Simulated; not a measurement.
Ru2C in space group P4/nmm (No. 129; Ru on 2a, Ru on 2c, C on 2c) under volume change, PBEsol (plane waves, PAW), shape and atoms relaxed at each volume.

```json
[
 {"V (Å³/atom)": "10.300", "E − E(relaxed) (meV/atom)": "108.7", "P (GPa)": "37.44"},
 {"V (Å³/atom)": "10.639", "E − E(relaxed) (meV/atom)": "45.4", "P (GPa)": "22.74"},
 {"V (Å³/atom)": "10.979", "E − E(relaxed) (meV/atom)": "10.7", "P (GPa)": "10.38"},
 {"V (Å³/atom)": "11.318", "E − E(relaxed) (meV/atom)": "0.0", "P (GPa)": "0.00"},
 {"V (Å³/atom)": "11.658", "E − E(relaxed) (meV/atom)": "9.5", "P (GPa)": "-8.71"},
 {"V (Å³/atom)": "11.997", "E − E(relaxed) (meV/atom)": "35.9", "P (GPa)": "-15.97"},
 {"V (Å³/atom)": "12.337", "E − E(relaxed) (meV/atom)": "76.3", "P (GPa)": "-21.94"}
]
```

**Question.** What does a third-order Birch–Murnaghan fit give for V₀, B₀ and B′?

**Answer.** V₀ = 11.32 Å³/atom, B₀ = 315 GPa, B′ = 4.9.

A made-up cell: these elements were put on the sites of a structure type; neither database checked (COD, Materials Project) lists it. Its standing as an ambient phase is unchecked. Symmetry was held in the PBEsol relaxation; whether a distortion lowers the energy is not shown. The run is not spin-polarised.

Potentials: the earlier of the program's two PAW sets. The files were generated under PBE; for other functionals the program regenerates the frozen cores, and for LDA and PBEsol the local potential too.
